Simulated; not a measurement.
As in space group I4_132 (No. 214; As on 8a) at seven volumes, DFT-PBEsol with PAW potentials, scaled uniformly. One row is withheld.

```tsv
V (Å³/atom)	P (GPa)
37.498	3.54
38.734	2.16
39.970	1.04
41.206	0.00
42.443	?
43.679	-1.74
44.915	-2.41
```

Problem. Fit the shown pressures and predict the withheld one.

Solution. P = (3/2)B₀(x^(7/2) − x^(5/2))[1 + (3/4)(B′ − 4)(x − 1)] with x = (V₀/V)^(2/3). Least squares on the six rows gives V₀ = 41.191 Å³/atom, B₀ = 32.3 GPa, B′ = 3.28. At V = 42.443, x = 0.9802 and P = -0.92 GPa. The run itself gave -0.93 GPa.

The start of the workflow was typed in or built on a structure type; neither database checked (COD, Materials Project) lists it. It is not the phase usual at ambient conditions (space group No. 166). The PBEsol relaxation kept the symmetry of its start. At this level the phase is dynamically unstable (imaginary phonons). The volume moved by 54 % from the start of the relaxation.

Potentials: the earlier of the program's two PAW sets. The files were generated under PBE; for other functionals the program regenerates the frozen cores, and for LDA and PBEsol the local potential too.
